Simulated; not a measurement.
Be5Au (F-43m), relaxed with LDA (plane waves, PAW): a = 6.010 Å, b = 6.010 Å, c = 6.010 Å, α = 90.00°, β = 90.00°, γ = 90.00°.

| Property | Result |
|---|---|
| ΔH_f (eV/atom) | -0.13 |

Q: The same phase is relaxed and computed with r²SCAN in the same code. What are the cell and these values now?

A: a = 6.097 Å, b = 6.097 Å, c = 6.097 Å, α = 90.00°, β = 90.00°, γ = 90.00°.

- ΔH_f (eV/atom) = -0.09

Standing as an ambient phase not checked: Be5Au, F-43m (Be on 16e, Be on 4c, Au on 4a). All cells were relaxed under the symmetry of their starts (and spin orders); stability against distortions was not tested throughout. Scalar-relativistic: spin–orbit coupling is off unless named, which matters more the heavier the elements.

Potentials: the later of the program's two PAW sets.

The program is a plane-wave DFT code.

Formation energies count from the lowest solids of the elements computed at the same level, not from gases.
